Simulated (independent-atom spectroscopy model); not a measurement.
**Electron backscattering and penetration of In₃Co**

Material: In₃Co, density 8.088 g/cm³ (from a cell in the Crystallography Open Database). Monte Carlo simulation with 6000 electron tracks, free-atom Dirac elastic cross sections and the Joy-Luo stopping power; no straggling, secondaries or channelling.

Input settings:

```yaml
task: "sem"
elements: ["In", "Co"]
counts: [3, 1]
density: 8.088   # g/cm^3
beam_energy: [3, 20, 25]   # keV
tilt: 0   # deg
```

Beam tilt 0° from the normal.

| beam (keV) | backscatter coefficient | mean exit energy / beam energy | depth holding 99 % of tracks (nm) | median deposition depth (nm) | radius holding 90 % of exits (nm) |
| --- | --- | --- | --- | --- | --- |
| 3 | 0.38 | 0.72 | 65 | 19 | 30 |
| 20 | 0.38 | 0.73 | 1200 | 350 | 620 |
| 25 | 0.38 | 0.73 | 1700 | 500 | 910 |

Run: 1.8 s of CPU time on 1 thread of Intel(R) Xeon(R) Processor @ 2.60GHz (shared host), peak memory 0.87 GiB.
